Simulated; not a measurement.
## SrB2 and its competing phases

All numbers below come from DFT PBE, scalar-relativistic, plane waves, PAW. All cells share a 420 eV cutoff and Γ-centred k meshes spaced at most about 0.3 Å⁻¹ (about 0.25 or finer for metals, 2π included). No spin polarisation.

The zero of energy is the elements' standard structures at the same level; no fitted shifts are applied.

Temperature and zero-point effects are left out.

The competitors are the elements and 1 reference phase of this chemical system (from databases or known types: SrB6), relaxed at the same level; other known phases may be missing.

The candidate was reached from: a relaxed cell, shaken at random and relaxed again.

```xyz
3
Lattice="1.5823 -3.9606 0.0000 1.5823 3.9606 0.0000 0.0000 0.0000 3.9545" Properties=species:S:1:pos:R:3 pbc="T T T"
Sr    0.0000    0.0000    0.0000
B     1.5823    1.8696    1.9772
B     1.5823   -1.8696    1.9772
```

Task: Is it stable, and against what?

Result: Not stable. Its formation energy is -0.099 eV/atom. The lowest competing mixture at this composition is this:

| phase | space group | source | share of atoms | ΔE_f (eV/atom) |
| --- | --- | --- | --- | --- |
| Sr | - | element | 0.2222 | 0.000 |
| SrB6 | Pm-3m (No. 221) | Materials Project | 0.7778 | -0.453 |

The mixture lies at -0.352 eV/atom, and the candidate lies 0.25 eV/atom above it. The candidate matches no cell in the subsets of the Crystallography Open Database and the Materials Project at hand. The margin is far too high for a likely synthesis. It holds B–B chains (shortest 1.60 Å).
